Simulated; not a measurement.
# From formation energies to a reaction energy: CdSeS4

Theory: DFT PBE, scalar-relativistic, plane waves, PAW. All cells share a 420 eV cutoff and Γ-centred k meshes spaced at most about 0.3 Å⁻¹ (about 0.25 or finer for metals, 2π included). No spin polarisation.

Energies over the elements count from the elements' standard structures at the same level, with no fitted energy shifts.

All energies are static (0 K, no zero-point motion). The reference forms of S and Se are held partly by dispersion forces, which this level lacks.

A trial structure of CdSeS4 (reached from: Na4TeSe type (P4/mmm); relaxed: space group P4/mmm (No. 123), a = 5.163 Å, c = 4.997 Å) has a formation energy of 0.316 eV/atom. It holds S–S pairs (shortest 2.08 Å). At its composition the lowest mixture among the elements and 6 reference phases computed alike (others may be missing) consists of these:

| phase | source | ΔE_f (eV/atom) |
| --- | --- | --- |
| Se (solid) | element | 0.000 |
| S (solid) | element | -0.001 |
| CdS (P6_3mc) | COD | -0.660 |

The lowest database cell of S (-0.001) lies slightly below the reference, hence the non-zero entry.

**Question.** Write the balanced decomposition and find its energy per atom, per formula unit and per mole of formula units.

**Answer.** Balancing Cd, Se and S gives CdSeS4 → Se + 3 S + CdS. The left side holds 6 atoms, and the products take 1/6 (Se), 3/6 (S) and 2/6 (CdS) of them. The mixture therefore lies at 1/6 × (0.000) + 3/6 × (-0.001) + 2/6 × (-0.660) = -0.221 eV/atom. The reaction energy is -0.221 − (0.316) = -0.537 eV/atom. Times 6 atoms that is -3.222 eV per CdSeS4, and times 96.485 it is -311 kJ per mole of CdSeS4. Decomposition is downhill, so the trial structure is unstable against this mixture.
